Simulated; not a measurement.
ZnPd:
```
CELL_PARAMETERS angstrom
      2.90099     0.00000     0.00000
      0.00000     2.90099     0.00000
      0.00000     0.00000     3.42939
ATOMIC_POSITIONS crystal
  Zn 0.50000 0.50000 0.50000
  Pd 0.00000 0.00000 0.00000
```

Relaxed with PBE. Special points in fractions of this cell's reciprocal vectors: Γ (0.000, 0.000, 0.000); X (0.000, 0.500, 0.000); M (0.500, 0.500, 0.000); Z (0.000, 0.000, 0.500); R (0.000, 0.500, 0.500); A (0.500, 0.500, 0.500).

Task: List the band energies nearest the Fermi level at these points for the unnamed program at the PBE level (PAW).

Result: In eV from the Fermi level; about four levels below and three above (degenerate sets whole), none deeper than 8.9 eV; points with the same levels are listed once.

```tsv
k	below	above
Γ	-3.68 -1.91 -1.91 -1.55	3.36 8.28 8.28
X	-3.87 -3.79 -2.74 -2.00	0.45 9.96 10.53
M	-2.59 -2.59 -0.81 -0.24 -0.24	4.46 5.69 9.85
Z	-2.62 -2.62 -1.62 -1.58	12.53 12.85 12.85
R	-1.99 -1.51 -1.51 -0.91	3.20 4.09 13.47
A	-4.67 -4.67 -1.60 -0.80	2.83 5.52 5.52
```

Space group P4/mmm (L1₀ or tetragonal B2). The workflow started from a Materials Project entry (that database holds measured and hypothetical structures alike); the Crystallography Open Database files this formula in space group No. 123, but the cells were not matched. Its standing as an ambient phase is unchecked. Symmetry was held in the PBE relaxation; of distortions, only those at the zone centre were tested. No spin polarisation was allowed. Scalar-relativistic: spin–orbit coupling is off unless named, which matters more the heavier the elements.

Potentials: the later of the program's two PAW sets.
